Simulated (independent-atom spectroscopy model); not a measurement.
## X-ray reflectivity of ZrN / HfN / Ti / La₂O₃ / SiO₂

Model calculation of the specular X-ray reflectivity by Parratt recursion with Névot-Croce roughness and Henke factors; no beam divergence or background; θ is the grazing angle of incidence, not 2θ. Photon energy 8047.8 eV; layers from the top.

```
layer  density (g/cm³)  thickness (nm)  roughness of its top (nm)
  ZrN             6.86            37.1                        0.2
  HfN            13.27            2.26                       0.63
   Ti             3.86            21.5                       0.23
La₂O₃             6.02            8.71                       0.95
 SiO₂              2.2       substrate                       0.85
```

(θ (°), log₁₀ R): (0.060, -0.01), (0.070, -0.01), (0.080, -0.01), (0.090, -0.01), (0.100, -0.01), (0.110, -0.01), (0.120, -0.02), (0.130, -0.02), (0.140, -0.02), (0.150, -0.02), (0.160, -0.02), (0.170, -0.02), (0.180, -0.02), (0.190, -0.03), (0.200, -0.03), (0.210, -0.03), (0.220, -0.03), (0.230, -0.04), (0.240, -0.04), (0.250, -0.04), (0.260, -0.04), (0.270, -0.05), (0.280, -0.05), (0.290, -0.06), (0.300, -0.06), (0.310, -0.07), (0.320, -0.08), (0.330, -0.10), (0.340, -0.12), (0.350, -0.17), (0.360, -0.28), (0.370, -0.54), (0.380, -0.65), (0.390, -0.58), (0.400, -0.62), (0.410, -0.94), (0.420, -1.81), (0.430, -1.12), (0.440, -0.78), (0.450, -0.77), (0.460, -0.96), (0.470, -1.38), (0.480, -2.05), (0.490, -2.04), (0.500, -1.62), (0.510, -1.32), (0.520, -1.15), (0.530, -1.11), (0.540, -1.20), (0.550, -1.49), (0.560, -2.14), (0.570, -3.67), (0.580, -2.03), (0.590, -1.62), (0.600, -1.45), (0.610, -1.39), (0.620, -1.40), (0.630, -1.49), (0.640, -1.72), (0.650, -2.20)

The reflectivity stays below one half from 0.37° on. Away from its ends the grid shows 4 minima deeper than 0.02 in log₁₀ R, and log₁₀ R is -2.2 at 0.65°.
